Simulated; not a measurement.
C6H:
```
CELL_PARAMETERS angstrom
      2.52704     0.00000     0.00000
     -1.26352     2.18848     0.00000
      0.00000     0.00000    52.00000
ATOMIC_POSITIONS crystal
  C  0.00000 0.00000 0.39633
  C  0.33333 0.66667 0.40571
  C  0.33333 0.66667 0.43558
  C  0.66667 0.33333 0.44547
  C  0.66667 0.33333 0.47522
  C  0.00000 0.00000 0.48513
  C  0.00000 0.00000 0.51487
  C  0.33333 0.66667 0.52478
  C  0.33333 0.66667 0.55453
  C  0.66667 0.33333 0.56442
  C  0.66667 0.33333 0.59429
  C  0.00000 0.00000 0.60367
  H  0.00000 0.00000 0.37500
  H  0.00000 0.00000 0.62500
```
Free-standing layer in the xy plane with vacuum along z and no interaction between images.

Relaxed with PBE. Independent particles, no excitons; A = (ω/c) L ε₂ for a thin sheet at normal incidence, 0.1 eV broadening.

### Question
Tabulate the unnamed absorbance from the program at the PBE level (PAW).

### Answer


| E (eV) | A xx (%) |
|---|---|
| 0.2 | 0.0 |
| 0.4 | 0.0 |
| 0.6 | 0.0 |
| 0.8 | 0.0 |
| 1.0 | 0.0 |
| 1.2 | 0.0 |
| 1.4 | 0.0 |
| 1.6 | 0.0 |
| 1.8 | 0.0 |
| 2.0 | 0.0 |
| 2.2 | 0.0 |
| 2.4 | 0.0 |
| 2.6 | 0.0 |
| 2.8 | 0.0 |
| 3.0 | 0.0 |
| 3.2 | 0.1 |
| 3.4 | 0.1 |
| 3.6 | 0.2 |
| 3.8 | 0.3 |
| 4.0 | 0.4 |
| 4.2 | 0.4 |
| 4.4 | 0.5 |
| 4.6 | 0.6 |
| 4.8 | 0.6 |
| 5.0 | 0.6 |
| 5.2 | 0.8 |
| 5.4 | 0.9 |
| 5.6 | 1.2 |
| 5.8 | 1.7 |
| 6.0 | 2.8 |
| 6.2 | 9.0 |
| 6.4 | 8.8 |
| 6.6 | 9.7 |
| 6.8 | 12.5 |
| 7.0 | 12.6 |
| 7.2 | 13.0 |
| 7.4 | 17.2 |
| 7.6 | 18.2 |
| 7.8 | 19.1 |
| 8.0 | 19.8 |

Space group P-3m1 (diamond (111) sheet of 6 bilayers). The layer was typed in or built on a layer type; whether it exists free-standing was not checked. The cell was relaxed with PBE under the symmetry of its start; its stability against distortions is not shown here.

Potentials: the later of the program's two PAW sets.
